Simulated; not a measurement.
# Energy ranking of Na₂LuSi structures

Theory: DFT PBE, scalar-relativistic, plane waves, PAW. All cells share a 420 eV cutoff and Γ-centred k meshes spaced at most about 0.3 Å⁻¹ (about 0.25 or finer for metals, 2π included). No spin polarisation.

Energies over the elements count from the elements' standard structures at the same level, with no fitted energy shifts.

These are static total energies at zero pressure. The comparison covers the computed candidates alone. For metals, differences of a few meV/atom aren't resolved.

Invented guesses were relaxed alike, and ends that match in structure were merged. ΔE counts from the first row. Coordination counts Lu or Na atoms around Si (for each partner element, those within 1.25 times its shortest distance or 1.15 times the sum of covalent radii, where it is the nearest in units of that sum or under 1.3; a plus sign parts groups by distance over the sum of covalent radii). The ends were matched against large subsets of the Crystallography Open Database and the Materials Project, so a missing match doesn't prove that a structure is unreported.

| # | reached from | type and space group | atoms | Å³/atom | coordination | ΔE (meV/atom) | gap on mesh (eV) | in databases |
| --- | --- | --- | --- | --- | --- | --- | --- | --- |
| 1 | ErCuAs2 type (P4/nmm) | P4/nmm (No. 129) | 8 | 27.0 | Si 4+4+2 | 0 | 0.00 | no match |
| 2 | TiAl2Zn type (P4/mmm) | P4/mmm (No. 123) | 4 | 24.0 | Si 4+8 | 5 | 0.00 | no match |
| 3 | random cell | P4/mmm (No. 123) | 4 | 26.2 | Si 8 | 468 | 0.00 | no match |
| 4 | random cell | P6/mmm (No. 191) | 4 | 44.3 | Si 2 | 761 | 0.00 | no match |
| 5 | NaCeS2 type (P4/mmm) | P4/mmm (No. 123) | 4 | 28.7 | Si 6 | 943 | 0.00 | no match |

The first two are tied within the noise. The first: Space group P4/nmm (No. 129), tetragonal, a = 5.183 Å, c = 8.037 Å. Na on a site of symmetry -4m2 is surrounded by 4 Na at 3.27 Å, 4 Na at 3.67 Å, 4 Lu at 3.92 Å and 2 Si at 4.02 Å; Na on a site of symmetry 4mm is surrounded by 1 Lu at 3.10 Å, 4 Na at 3.27 Å, 4 Si at 3.29 Å and 4 Lu at 3.78 Å; around Lu lie 4 Si at 2.81 Å, 1 Na at 3.10 Å and 8 Na at 3.78–3.92 Å; around Si lie 4 Lu at 2.81 Å, 4 Na at 3.29 Å, 4 Si at 3.67 Å and 2 Na at 4.02 Å. Its energy over the elements is −0.01 eV/atom. The formation energy is too near zero to say whether this cell lies below the elements. An observed structure of this formula, if there is one, may be missing.

```
Na Lu Si
1.0
     5.18347    0.00000    0.00000
     0.00000    5.18347    0.00000
     0.00000    0.00000    8.03749
Na Lu Si
4 2 2
Direct
  0.00000 0.00000 0.00000
  0.50000 0.50000 0.00000
  0.00000 0.50000 0.24864
  0.50000 0.00000 0.75136
  0.50000 0.00000 0.36604
  0.00000 0.50000 0.63396
  0.00000 0.00000 0.50000
  0.50000 0.50000 0.50000
```

The second: Space group P4/mmm (No. 123), tetragonal, a = 4.157 Å, c = 5.550 Å. Na is surrounded by 4 Na at 2.94 Å, 4 Lu at 3.47 Å and 4 Si at 3.47 Å; Lu is surrounded by 4 Si at 2.94 Å and 8 Na at 3.47 Å; Si has 4 Lu at 2.94 Å and 8 Na at 3.47 Å. Counting Lu or Na atoms around Si, the first has Si 4+4+2 and the second has Si 4+8. Shaken at random and relaxed again, row 2 came back. Cells without such a test can be saddle points.
